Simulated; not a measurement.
A run. Input:

Input:
```yaml
crystal:
  lattice:
    - [3.7317472225, 0.0, 0.0]
    - [0.0, 3.7317472225, 0.0]
    - [0.0, 0.0, 4.0076777689]
  atoms:
    - { symbol: Co, position: [0.5, 0.5, 0.6241371957] }
    - { symbol: Bi, position: [0.0, 0.0, 0.0509633309] }
    - { symbol: O, position: [0.5, 0.0, 0.6956506869] }
    - { symbol: O, position: [0.0, 0.5, 0.6956506869] }
    - { symbol: O, position: [0.5, 0.5, 0.1620980996] }
kpoints:
  mp_grid: { grid: [8, 8, 7] }
  band_path:
    path:
      - [[0.0, 0.0, 0.0], [0.0, 0.5, 0.0], [0.5, 0.5, 0.0], [0.0, 0.0, 0.0], [0.0, 0.0, 0.5], [0.0, 0.5, 0.5], [0.5, 0.5, 0.5], [0.0, 0.0, 0.5]]  # Γ-X-M-Γ-Z-R-A-Z
      - [[0.0, 0.5, 0.0], [0.0, 0.5, 0.5]]  # X-R
      - [[0.5, 0.5, 0.0], [0.5, 0.5, 0.5]]  # M-A
      - [VBM, CBM]
    npoints: 12
hamiltonian:
  xc: r2scan
  pseudopotentials: { kind: paw }
scf:
  n_extra_bands: 10
  convergence: { dr2_threshold: 0.0000000001 }
  occupations: { method: fixed }
checkpoint: { write: static.run }
output:
  forces: true
  stress: true
  eigenvalues: true
  cutoff_correction: 700 eV
  dos:
    e_range: [-15.0, 12.0]
    de: 0.05
    nscf_kmesh: { grid: [11, 11, 11] }
    projected: { site_lists: { cell: [Bi, Co, O] } }
```

Output (shortened):

```
Pseudopotential: Co, paw, valence charge 17
Pseudopotential: Bi, paw, valence charge 15
Pseudopotential: O, paw, valence charge 6
Functional definition: r2SCAN
Crystal: 5 atoms, lattice volume = 55.811 Å³
Basis set: ecut = 500 eV, 1399 PW (Γ), exchange–correlation on 120×120×120 points (64 copies of the dense FFT grid, shifted against one another)
Bands: 35, of which v1, the nominal top of the filled ones, is band 25 counted from 1 (24 counted from 0)
Symmetry: 8 space group operations
Space group: P4mm (ITA 99), of the structure as read, at distance tolerance 3.8e-5 Å
k-points: 60 of 448 (time reversal used)
SCF iter   1: F=—  HF=-19246.165845 eV  |F-HF|=—  |Δ(HF+E_count)|=         —  Δρ=2.93e-2  dr2=2.85e-1  dr2_τ=3.11e-1  ethr=1.77e-3  ⟨swp⟩=4.4  Hψ=7138  notcnv=0  defer=477
preconditioner: auto → Resta (q_TF=auto, 2.679 Å⁻¹)
SCF iter   2: F=—  HF=-19246.367637 eV  |F-HF|=—  |Δ(HF+E_count)|=   2.02e-1  Δρ=2.59e-2  dr2=1.80e-1  dr2_τ=1.36e-2  ethr=5.71e-4  ⟨swp⟩=2.1  Hψ=3549  notcnv=0  defer=477
SCF iter   3: F=—  HF=-19246.351870 eV  |F-HF|=—  |Δ(HF+E_count)|=   1.58e-2  Δρ=1.25e-2  dr2=4.70e-2  dr2_τ=1.87e-3  ethr=3.60e-4  ⟨swp⟩=2.8  Hψ=2986  notcnv=0  defer=474
SCF iter   4: F=—  HF=-19246.356597 eV  |F-HF|=—  |Δ(HF+E_count)|=   4.73e-3  Δρ=4.26e-3  dr2=5.70e-3  dr2_τ=4.22e-4  ethr=9.40e-5  ⟨swp⟩=2.0  Hψ=2709  notcnv=0  defer=479
SCF iter   5: F=—  HF=-19246.357208 eV  |F-HF|=—  |Δ(HF+E_count)|=   6.11e-4  Δρ=8.82e-4  dr2=2.20e-4  dr2_τ=5.55e-5  ethr=1.14e-5  ⟨swp⟩=2.1  Hψ=2731  notcnv=0  defer=480
SCF iter   6: F=—  HF=-19246.357254 eV  |F-HF|=—  |Δ(HF+E_count)|=   4.69e-5  Δρ=2.37e-4  dr2=1.97e-5  dr2_τ=2.38e-6  ethr=4.40e-7  ⟨swp⟩=2.4  Hψ=2450  notcnv=0  defer=316
SCF iter   7: F=—  HF=-19246.357267 eV  |F-HF|=—  |Δ(HF+E_count)|=   1.26e-5  Δρ=1.85e-4  dr2=1.44e-5  dr2_τ=1.25e-6  ethr=3.95e-8  ⟨swp⟩=2.0  Hψ=3303  notcnv=0  defer=297
SCF iter   8: F=—  HF=-19246.357270 eV  |F-HF|=—  |Δ(HF+E_count)|=   2.60e-6  Δρ=4.45e-5  dr2=7.84e-7  dr2_τ=1.66e-8  ethr=2.88e-8  ⟨swp⟩=2.2  Hψ=2411  notcnv=0  defer=297
SCF iter  12: F=-19246.357272 eV  HF=-19246.357272 eV  |F-HF|=1.82e-11  |Δ(HF+E_count)|=    0.00e0  Δρ=2.53e-7  dr2=2.65e-11  dr2_τ=1.18e-12  ethr=1.00e-12  ⟨swp⟩=10.9  Hψ=11574  notcnv=0
SCF 1 converged in 12 iterations: F = -19246.357272 eV  dr2 = 2.65e-11
NSCF: frozen V_eff on 40 k-points
NSCF: frozen V_eff on 40 k-points
NSCF: frozen V_eff on 40 k-points
NSCF: frozen V_eff on 40 k-points
NSCF: frozen V_eff on 24 k-points
NSCF: frozen V_eff on 29 k-points
NSCF: frozen V_eff on 12 k-points
NSCF: frozen V_eff on 12 k-points
NSCF: frozen V_eff on 12 k-points
NSCF: frozen V_eff on 5 k-points
NSCF: frozen V_eff on 124 k-points
NSCF: frozen V_eff on 126 k-points
SCF converged after 12 iterations
Free energy (F): -19246.357272 eV
Harris-Foulkes:  -19246.357272 eV  (|F-HF|=1.82e-11)
Internal energy: -19246.357272 eV  (E = F + TS)
E sigma→0 (E₀):  -19246.357272 eV
Estimated correction to a cutoff of 700 eV: -0.016034 eV
Fermi energy:    12.926955 eV
--- Per-component energies (eV) ---
  E_band       = -370.737553
  E_kinetic    = 1279.325452
  E_local      = -5764.396812  (includes V_loc(G=0)·N_el)
  E_nonlocal   = 1165.213377
  E_hartree    = 2256.018588
  E_xc         = -519.482846
  E_vxc        = -702.475336  (∫ρ·V_xc dr)
  E_paw        = -12688.234083  (= ΣΔE_a)
  E_vpaw       = -904.993001  (= ΣTr[D̂ρ^β])
  E_aug_tail   = 0.002559  (compensation charges beyond the density's cutoff)
  E_vtau       = 44.549339  (kinetic-family band-sum trace: ∫τ·v_τ [+ j·A + Jᵃ·Aᵃ] dr)
  E_ewald      = -4975.288026
  E_core_change = 0.484518  (= ΣΔE_core)
  E_smearing   =  0.000000  (= −TS)
  E_closure    = 0.000000  (closes the sum)
  Σ components = -19246.357272   (vs F -19246.357272, Δ=0.00e0)
  [band-id]    e_kinetic+e_local+e_nonlocal+2·e_hartree+e_vxc+e_vpaw+e_augmentation_tail+e_vtau = -370.737246   (vs E_band -370.737553, Δ=3.07e-4)
--- Forces (eV/Å), atoms counted from 1 ---
  atom   1  Co     0.00000000     0.00000000     0.00053477
  atom   2  Bi     0.00000000     0.00000000    -0.00024386
  atom   3  O      0.00000000     0.00000000     0.00004603
  atom   4  O      0.00000000     0.00000000     0.00004603
  atom   5  O      0.00000000     0.00000000    -0.00051598
  max |Σ_I F_I| component: 1.33e-4 eV/Å
--- Stress (GPa, compression-positive) ---
        0.002415       0.000000       0.000000
        0.000000       0.002415       0.000000
        0.000000       0.000000       0.008874
  P = ⅓ Tr σ = 0.0046 GPa (0.046 kbar)
--- Band table (eV; the first three rows and the last of 60) ---
  k-point 0: bands = ["-85.8171", "-47.7076", "-47.6601", "-47.6601", "-10.8968", "-10.7805", "-10.7208", "-10.7208", "-10.6781", "-8.3370", "-5.9681", "-5.4884", "3.6569", "6.5260", "6.5260", "7.3234", "9.7015", "9.7924", "9.7924", "10.2056", "10.2056", …
  k-point 1: bands = ["-85.8171", "-47.7078", "-47.6601", "-47.6601", "-10.8933", "-10.7738", "-10.7234", "-10.7234", "-10.6779", "-8.2730", "-5.9730", "-5.5335", "3.4409", "6.5821", "6.5821", "7.5754", "9.6630", "9.6882", "9.6882", "10.1720", "10.1970", …
  k-point 2: bands = ["-85.8171", "-47.7080", "-47.6600", "-47.6600", "-10.8856", "-10.7589", "-10.7293", "-10.7293", "-10.6776", "-8.1159", "-5.9837", "-5.6512", "3.0681", "6.7166", "6.7166", "7.7340", "9.4562", "9.4562", "9.5784", "10.1696", "10.1990", …
  k-point 59: bands = ["-85.8171", "-47.7080", "-47.6619", "-47.6619", "-10.8904", "-10.8904", "-10.7940", "-10.6839", "-10.6654", "-6.3503", "-6.3503", "-5.4386", "2.2287", "5.2645", "6.0671", "6.0671", "6.7409", "7.2505", "7.9299", "11.1348", "11.4107", …
```

Cost: around 120 core-seconds (rough) on shared cores.

The workflow started from a Materials Project entry (that database holds measured and hypothetical structures alike); the Crystallography Open Database copy checked does not list it. Whether it is the stable phase at ambient conditions was not checked. Symmetry was held in the r²SCAN relaxation; whether a distortion lowers the energy is not shown. No spin polarisation was allowed. No Hubbard U is applied. Scalar-relativistic: spin–orbit coupling is off unless named, which matters more the heavier the elements.

Potentials: the later of the program's two PAW sets.

The program is a plane-wave DFT code.
